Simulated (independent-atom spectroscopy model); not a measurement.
# K₂PbS₂O₈: X-ray fluorescence

Material: K₂PbS₂O₈, density 4.357 g/cm³ (from a cell in the Crystallography Open Database). Simulated primary fluorescence of a thick homogeneous sample (Sherman equation, xraylib cascade cross sections); no secondary enhancement or detector response. Only a fixed set of main lines is modelled (Kα, Kβ; from Sc Lℓ, Lη, Lα, Lβ1-4,6,15, Lγ1-3; from Gd Mα and Mβ, which are rough), and Siegbahn partners within 80 eV are merged at their weighted mean. Lines under 1 keV or 0.3 % are left out.

Conditions: 12 keV photons, incidence 45°, take-off 45° from the surface.

| energy (keV) | assignment | relative intensity | depth (μm) |
| --- | --- | --- | --- |
| 2.307 | S Kα1,2 | 45.5 | 2.4 |
| 2.347 | Pb Mα1,2 | 74.5 | 2.4 |
| 2.444 | Pb Mβ | 46.5 | 2.7 |
| 2.464 | S Kβ1,3 | 3.3 | 2.7 |
| 3.313 | K Kα1,2 | 100.0 | 1.6 |
| 3.590 | K Kβ1,3 | 13.4 | 1.8 |

The depth is the 1/e sampling depth of each line in this geometry.

No peak is listed for O: its lines are not excited, lie outside the range or fall under the cut.
